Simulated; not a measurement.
# GaHg and its competing phases

The calculation used an electronic-structure code, DFT PBE, scalar-relativistic, plane waves, PAW. Settings: cutoff 420 eV, Γ-centred meshes spaced at most about 0.3 Å⁻¹, and about 0.25 Å⁻¹ or finer for metals (2π included), Gaussian smearing. No spin polarisation.

Formation energies are uncorrected and refer to the elements' standard structures at the same level. The references include crystalline Hg.

Temperature and zero-point effects are left out. Spin–orbit coupling, which can matter for Hg, is left out.

The competitors are the elements and 1 reference phase of this chemical system (from databases or known types: GaHg3), relaxed at the same level; other known phases may be missing.

The candidate was reached from: ScP type (Fm-3m).

```cif
data_structure
_symmetry_space_group_name_H-M 'Fm-3m'
_symmetry_Int_Tables_number 225
_cell_length_a 5.7938
_cell_length_b 5.7938
_cell_length_c 5.7938
_cell_angle_alpha 90.000
_cell_angle_beta 90.000
_cell_angle_gamma 90.000
_cell_volume 194.49
loop_
_atom_site_label
_atom_site_type_symbol
_atom_site_symmetry_multiplicity
_atom_site_Wyckoff_symbol
_atom_site_fract_x
_atom_site_fract_y
_atom_site_fract_z
_atom_site_occupancy
Ga1 Ga 4 a 0.00000 0.00000 0.00000 1
Hg1 Hg 4 b 0.50000 0.00000 0.00000 1
```

Task: Is it stable, and against what?

Result: Not stable. Its formation energy is 0.077 eV/atom. The lowest competing mixture at this composition is this:

```
phase  space group   source  share of atoms  ΔE_f (eV/atom)
   Ga            -  element          0.5000         -0.0013
   Hg            -  element          0.5000         -0.0188
```

The lowest database cells of Ga (-0.0013) and Hg (-0.0188) lie slightly below the reference, hence the non-zero entries.

The mixture lies at -0.010 eV/atom, and the candidate lies 87 meV/atom above it. The candidate matches no cell in the subsets of the Crystallography Open Database and the Materials Project at hand. It is metastable at best. Checks: no imaginary mode at Γ (other wave vectors untested). It has the rock salt type.
